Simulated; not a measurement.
Polymorphs of ZrO$_{2}$, each relaxed with PBE (plane waves, PAW):

A: Pca2_1
a = 5.3245 Å, b = 5.0983 Å, c = 5.1277 Å, α = β = γ = 90.00°

| atom | site | symmetry | x | y | z |
|---|---|---|---|---|---|
| Zr | 4a | 1 | 0.4695 | 0.7343 | 0.2500 |
| O | 4a | 1 | 0.2744 | 0.4656 | 0.0016 |
| O | 4a | 1 | 0.6356 | 0.0648 | 0.1044 |

B: P4_2/nmc
a = b = 3.621 Å, c = 5.284 Å, α = β = γ = 90.00°

```csv
atom,site,symmetry,x,y,z
Zr,2a,-4m2,0.0000,0.0000,0.0000
O,4d,2mm.,0.5000,0.0000,0.1926
```

C: P2_1/c
a = 5.1893 Å, b = 5.2417 Å, c = 5.3791 Å, α = γ = 90.00°, β = 99.67°

```json
[
 {"atom": "Zr", "site": "4e", "symmetry": "1", "x": "0.2757", "y": "0.0439", "z": "0.2102"},
 {"atom": "O", "site": "4e", "symmetry": "1", "x": "0.0649", "y": "0.3262", "z": "0.3502"},
 {"atom": "O", "site": "4e", "symmetry": "1", "x": "0.5489", "y": "0.2567", "z": "0.0247"}
]
```

Question: Order them by energy per atom at 0 K (lowest first) at the level PBE.

Answer: C (+0 meV/atom), A (+24 meV/atom), B (+37 meV/atom)

Question: Give each one's gap.

Answer: A 3.86 eV; B 4.04 eV; C 3.66 eV.

Not the usual ambient phase: B. All cells were relaxed under the symmetry of their starts (and spin orders); stability against distortions was not tested throughout. Rows with no word on spin ran without spin polarisation. Spin–orbit coupling is left out wherever it is not named.

Energies hold the estimated change up to a 700 eV cutoff; steps of a few meV lie near the error of the meshes.

Potentials: the earlier of the program's two PAW sets.
